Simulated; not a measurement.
Mo₂CO₂:
```
CELL_PARAMETERS angstrom
      2.89442     0.00000     0.00000
     -1.44721     2.50664     0.00000
      0.00000     0.00000    36.00000
ATOMIC_POSITIONS crystal
  O  0.33333 0.66667 0.42939
  Mo 0.66667 0.33333 0.46181
  C  0.00000 0.00000 0.50038
  Mo 0.33333 0.66667 0.53729
  O  0.00000 0.00000 0.57061
```
The layer is periodic in x and y and isolated along z.

Relaxed with r²SCAN+D4.

Q: All from plane-wave PAW r²SCAN+D4, unless another level is named. Give the electronic character.

A: metallic.

Q: Give the work function.

A: 7.52 from the upper, 6.72 eV from the lower vacuum level.

Q: Predict the gap with spin–orbit coupling.

A: none.

Space group P3m1 (M2XT2 MXene (mixed sites)-type). The layer was typed in or built on a layer type; whether it exists free-standing was not checked. The r²SCAN+D4 relaxation kept the symmetry of its start; its stability against distortions is not shown here. The run is not spin-polarised. No Hubbard U is applied. Spin–orbit coupling is left out wherever it is not named.

Potentials: the later of the program's two PAW sets.
